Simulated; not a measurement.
Property card for TeO$_{2}$

TeO2:
```
CELL_PARAMETERS angstrom
      4.29518     0.00000     0.00000
      0.00000     4.94037     0.00000
      0.00000     0.00000     8.56497
ATOMIC_POSITIONS crystal
  Te 0.36278 0.02828 0.60159
  Te 0.13722 0.97172 0.10159
  Te 0.86278 0.47172 0.39841
  Te 0.63722 0.52828 0.89841
  O  0.77801 0.14046 0.54006
  O  0.72199 0.85954 0.04006
  O  0.27801 0.35954 0.45994
  O  0.22199 0.64046 0.95994
  O  0.18055 0.77099 0.28528
  O  0.31945 0.22901 0.78528
  O  0.68055 0.72901 0.71472
  O  0.81945 0.27099 0.21472
```

Space group P2_12_12_1 (No. 19); conventional cell a = 4.295 Å, b = 4.940 Å, c = 8.565 Å, α = β = γ = 90.00°.

Method: the unnamed program at the PBEsol level (PAW). The cell and atoms are relaxed at this level. Other levels are named where they apply.

Cell and energy:

* **Volume per atom**: 15.15 Å³
* **Density**: 5.83 g/cm³
* **Formation energy from the elements (no fitted shifts)**: -1.01 eV/atom

Electronic structure:

* **Band gap**: 2.92 eV (indirect)
* **Valence-band maximum**: on the Γ–X line, 46 % of the way from Γ (k = 0.229, 0.000, 0.000 in fractions of the reciprocal vectors)
* **Conduction-band minimum**: off the standard path, at k = (0.367, 0.292, 0.000) in fractions of the reciprocal vectors
* **Smallest direct gap on the standard path**: 3.04 eV
* **Electron effective mass**: 0.42, 0.70, 0.86 mₑ (principal values)
* **HSE06 gap on the PBEsol cell**: 4.12 eV
* **Gap with spin–orbit coupling**: 2.79 eV

Mechanics:

* **Bulk modulus (Birch–Murnaghan fit)**: 23.3 GPa
* **Pressure derivative B′**: 5.9

The first step of the workflow began from a Materials Project structure, measured or hypothetical; the Crystallography Open Database files this formula in space group No. 19, but the cells were not matched. Whether it is the stable phase at ambient conditions was not checked. The PBEsol relaxation kept the symmetry of its start; its stability against distortions is not shown here. The references are the lowest solids computed at this level, not always the standard phases (solids in place of the gases). Spin–orbit coupling is left out wherever it is not named.

Potentials: the earlier of the program's two PAW sets. The files were generated under PBE; for other functionals the program regenerates the frozen cores, and for LDA and PBEsol the local potential too.
